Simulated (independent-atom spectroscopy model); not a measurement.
# NdBi₂IO₄: electron backscattering and penetration

Material: NdBi₂IO₄, density 8.3 g/cm³ (from a cell in the Crystallography Open Database). Monte Carlo simulation with 6000 electron tracks, free-atom Dirac elastic cross sections and the Joy-Luo stopping power; no straggling, secondaries or channelling.

Beam tilt 60° from the normal.

```tsv
beam (keV)	backscatter coefficient	mean exit energy / beam energy	depth holding 99 % of tracks (nm)	median deposition depth (nm)	radius holding 90 % of exits (nm)
7	0.59	0.79	210	51	120
10	0.59	0.80	370	90	200
50	0.62	0.83	4600	1200	2500
```

Run: 1.7 s of CPU time on 1 thread of Intel(R) Xeon(R) Processor @ 2.60GHz (shared host), peak memory 0.87 GiB.
